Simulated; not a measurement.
CuW2:
```yaml
crystal:
  lattice:
    - [4.41878, 0.00000, 0.00000]
    - [-2.20939, 3.82678, 0.00000]
    - [0.00000, 0.00000, 26.00000]
  atoms:
    - { symbol: Cu, position: [0.00000, 0.00000, 0.50000] }
    - { symbol: W, position: [0.33333, 0.66667, 0.50000] }
    - { symbol: W, position: [0.66667, 0.33333, 0.50000] }
```
The layer is periodic in x and y and isolated along z.

Relaxed with r²SCAN+D4. Special points in fractions of this cell's reciprocal vectors: Γ (0.000, 0.000, 0.000); M (0.500, 0.000, 0.000); K (0.333, 0.333, 0.000).

List the band energies nearest the Fermi level at these points for the unnamed program at the r²SCAN+D4 with spin–orbit coupling level (PAW).

In eV from the Fermi level; about four levels below and three above (degenerate sets whole), none deeper than 8.9 eV; points with the same levels are listed once.

| k | below | above |
|---|---|---|
| Γ | -0.23 -0.23 -0.03 -0.03 | 0.23 0.23 2.30 2.30 |
| M | -0.38 -0.38 -0.06 -0.06 | 0.87 0.87 1.25 1.25 |
| K | -1.65 -1.65 -1.21 -1.21 | 0.06 0.06 0.23 0.23 |

Space group P6/mmm. The layer was typed in or built on a layer type; whether it exists free-standing was not checked. It is flat by the symmetry kept. The cell was relaxed with r²SCAN+D4 under the symmetry of its start; whether a distortion lowers the energy is not shown. No spin polarisation was allowed. The pairwise dispersion correction was not fitted to metals.

Potentials: the later of the program's two PAW sets.
